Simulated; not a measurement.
Formation energies in the Ir–Zr system, lowest calculated structure of each composition. Method: PBEsol (plane waves to 420 eV, PAW, scalar-relativistic). Element references, the lowest calculated here: Ir (Fm-3m), Zr (P6/mmm, not the ambient form).

| phase | x(Zr) | space group | E_f (eV/atom) | above hull (eV/atom) |
|---|---|---|---|---|
| Ir | 0.000 | Fm-3m | 0.00 | 0.00 |
| ZrIr3 | 0.250 | Pm-3m | -0.74 | 0.00 |
| ZrIr2 | 0.333 | Fd-3m | -0.68 | ? |
| ZrIr | 0.500 | Pm-3m | -0.75 | 0.00 |
| Zr2Ir | 0.667 | I4/mcm | -0.66 | 0.00 |
| Zr3Ir | 0.750 | P6₃/mmc | -0.28 | 0.21 |
| Zr | 1.000 | P6/mmm | 0.00 | 0.00 |

For Zr3Ir a lower structure may exist, so the energies are upper bounds and are not judged. On the hull: ZrIr3, ZrIr, Zr2Ir.

Problem. Work out the energy of ZrIr2 against the hull of the other phases.

Solution. At x(Zr) = 0.333 the tie line joins ZrIr3 and ZrIr; the lever rule gives atom fractions 0.67 and 0.33. The mixture has E_f = 0.67 × (-0.74) + 0.33 × (-0.75) = -0.74 eV/atom, and ZrIr2 has -0.68. So ZrIr2 → 0.5 ZrIr + 0.5 ZrIr3 releases 0.06 eV/atom: ZrIr2 is unstable against it.

This is the hull of the energies calculated here, no anion corrections; phases that were not calculated are missing from it. Values are rounded to 0.01 eV/atom. Not shown to be the ambient phase of their composition (a lower form may be missing, and a cell relaxed within its start's symmetry can be a saddle point): Zr3Ir (P6₃/mmc) and ZrIr (Pm-3m, the CsCl type, known as a high-temperature form). Spin-orbit coupling is missing from these energies, which matters for elements this heavy. The compounds carry no spin polarisation.
